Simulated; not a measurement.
Relaxed ZrSe2 (CdI2 type):

```yaml
crystal:
  lattice:
    - [3.78852, 0.00000, 0.00000]
    - [-1.89426, 3.28095, 0.00000]
    - [0.00000, 0.00000, 6.18210]
  atoms:
    - { symbol: Zr, position: [0.00000, 0.00000, 0.00000] }
    - { symbol: Se, position: [0.33333, 0.66667, 0.25371] }
    - { symbol: Se, position: [0.66667, 0.33333, 0.74629] }
```

In each cell atom 2 (Se, nearest neighbour Zr at 2.692 Å; its periodic images, 3.8 Å or more away, move with it) moves by s·(1.000, 0.000, 0.000) (along Cartesian x), the rest being held.

Computed with r2SCAN+rVV10 (plane waves to 500 eV, PAW, scalar-relativistic). k mesh 8×8×5 (Γ-centred), Fermi-Dirac smearing 0.05 eV. Left out: 2 of 11 points, with atoms too close for the PAW data. F∥ is the force on the atom along that direction. ZrSe2 is run without spin polarisation. ZrSe2 was relaxed with its symmetry unable to fall.

```tsv
s (Å)	F∥ (eV/Å)
-0.648	3.051
-0.486	2.158
-0.324	1.353
-0.162	0.643
0.000	0.000
0.162	-0.643
0.324	-1.353
0.486	-2.158
0.648	-3.051
```

What is the force constant k = d²E/ds² of this move at s = 0?

3.90 eV/Å². The forces along the line at the two nearest points give (0.643 − (-0.643)) / (2·0.162) = 3.97 eV/Å²; the next pair corrects for the finite step.

(For displaced atoms, the force is minus the slope of the energy, and its curvature is a force constant, which sets phonon frequencies.)
